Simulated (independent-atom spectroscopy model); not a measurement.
# Ce₂MgNi₂: ion backscattering

Material: Ce₂MgNi₂, density 6.897 g/cm³ (from a DFT-relaxed cell). Simulated ion backscattering from a thin film (Rutherford cross sections with L'Ecuyer screening, mean atomic weights, no energy loss or resonances); ideal resolution, and atoms about as light as the ion give no peak.

Conditions: 2 MeV ⁴He ions, scattering angle 170°.

```
energy (keV)  assignment  relative intensity  kinematic factor  cross section (b/sr)
        1034          Mg                 2.1            0.5170                 0.179
        1525          Ni                23.3            0.7625                  1.02
        1786          Ce               100.0            0.8928                  4.37
```

Q: How do the shares of the listed intensity compare with the atomic fractions?

A: Ce: 79.8 % of the intensity, 40.0 % of the atoms; Ni: 18.6 % of the intensity, 40.0 % of the atoms; Mg: 1.6 % of the intensity, 20.0 % of the atoms. The Rutherford cross section grows roughly as Z².
